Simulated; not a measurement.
# Bi2S3: gradients before and after relaxing the atoms

Start: a structure deposited in the COD (listed for 9.2 GPa), taken as it stands.

Space group Pnma (No. 62); a = 10.6340, b = 3.8423, c = 10.4630 Å.

| site | Wyckoff | site symmetry | x | y | z |
| --- | --- | --- | --- | --- | --- |
| Bi1 | 4c | .m. | 0.9944 | 0.2500 | 0.6748 |
| Bi5 | 4c | .m. | 0.3253 | 0.2500 | 0.4677 |
| S9 | 4c | .m. | 0.0529 | 0.2500 | 0.1296 |
| S13 | 4c | .m. | 0.3724 | 0.2500 | 0.0602 |
| S17 | 4c | .m. | 0.2223 | 0.2500 | 0.7963 |

One atom of each set is listed.

Method: Kohn–Sham DFT, PBE, plane waves and PAW, scalar-relativistic, 420 eV cutoff, Γ-centred 3×7×3 k-points, Fermi–Dirac smearing 0.02 eV.

The largest force at the start is 0.32 eV/Å. Relaxing the ions at fixed cell moves them by 0.073 Å at most (atom 7, Bi) and 0.043 Å rms. End positions:

Bi1 (0.9905, 0.2500, 0.6778)
Bi5 (0.3204, 0.2500, 0.4727)
S9 (0.0518, 0.2500, 0.1282)
S13 (0.3747, 0.2500, 0.0598)
S17 (0.2234, 0.2500, 0.7951)

| site | moved (Å) | first shell before | first shell after | V_zz before (10²¹ V/m²) | η before |
| --- | --- | --- | --- | --- | --- |
| Bi1 | 0.052 | 7 S at 2.67–2.91 Å | 7 S at 2.70–2.85 Å | -3.12 | 0.14 |
| Bi5 | 0.073 | 7 S at 2.63–3.01 Å | 7 S at 2.68–2.97 Å | -11.94 | 0.18 |
| S9 | 0.019 | 5 Bi at 2.63–2.87 Å | 5 Bi at 2.68–2.86 Å | -2.22 | 0.42 |
| S13 | 0.025 | 5 Bi at 2.67–3.01 Å | 5 Bi at 2.70–2.97 Å | -5.44 | 0.06 |
| S17 | 0.017 | 4 Bi at 2.68–2.91 Å | 4 Bi at 2.71–2.85 Å | 1.51 | 0.26 |

Task: How do the gradients change?

Result: 

| site | V_zz after | η after | change of V_zz |
| --- | --- | --- | --- |
| Bi1 | -4.32 | 0.10 | -1.20 |
| Bi5 | -8.37 | 0.35 | +3.57 |
| S9 | -1.39 | 0.73 | +0.83 |
| S13 | -5.30 | 0.19 | +0.14 |
| S17 | 0.88 | 0.73 | -0.63 |

The largest change of V_zz is on Bi5, from -11.94 to -8.37. In per cent, |V_zz| changes by -30 to +38 on Bi, -42 to -3 on S (all sites that start above 0.5). Where |V_zz| stays above 0.1 and the axes keep their order, η moves most on S17, from 0.26 to 0.73. On Bi1 V_xx and V_yy change places (or their axes turn by over 50°), so the two values of η hide a larger change.

Spin–orbit coupling is left out, which by the program's warning shifts gradients at and beside heavy atoms such as Bi by some per cent, and by up to a factor of two.
Before: At this cell the PBE pressure is 13 GPa, so with PBE the cell would grow if it were relaxed.
After: At this cell the PBE pressure is 12 GPa, so with PBE the cell would grow if it were relaxed. With a gap of 0.9 eV on this mesh, small gradients can still move by 0.1 × 10²¹ V/m² or more as the k-mesh gets denser.

Cost: of two timed runs behind this (inputs of 20 atoms), the shorter needed 75 s of wall time and the longer 4.5 min, on 2 threads of Arm Neoverse N1. Launch command: `dft run input.yaml --threads 2 --pin off --max-ram 5120MiB --backend cpu --events-out ev --progress --plain --runs-dir out`. The hosts were shared with other jobs. The program was a development build.
